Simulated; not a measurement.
HfO$_{2}$ (fluorite), relaxed with HSE06 (plane waves, PAW): a = 5.0566 Å, b = 5.0566 Å, c = 5.0566 Å, α = 90.00°, β = 90.00°, γ = 90.00°.

* **gap (eV)**: 5.41
* **B₀ by P(V) fit (GPa)**: 271

### Question
The same phase is relaxed and computed with LDA in the same code. What are the cell and these values now?

### Answer
a = b = c = 5.002 Å, α = β = γ = 90.00°.

- gap (eV): 3.66
- B₀ by P(V) fit (GPa): 282

Not the usual ambient phase: HfO2, fluorite. Unstable at this level: HfO2, fluorite with LDA. All cells were relaxed under the symmetry of their starts (and spin orders); stability against distortions was not tested throughout. Rows with no word on spin ran without spin polarisation. Spin–orbit coupling is left out wherever it is not named.

Potentials: the earlier of the program's two PAW sets. The files were generated under PBE; for other functionals the program regenerates the frozen cores, and for LDA and PBEsol the local potential too.

The program is a plane-wave DFT code.
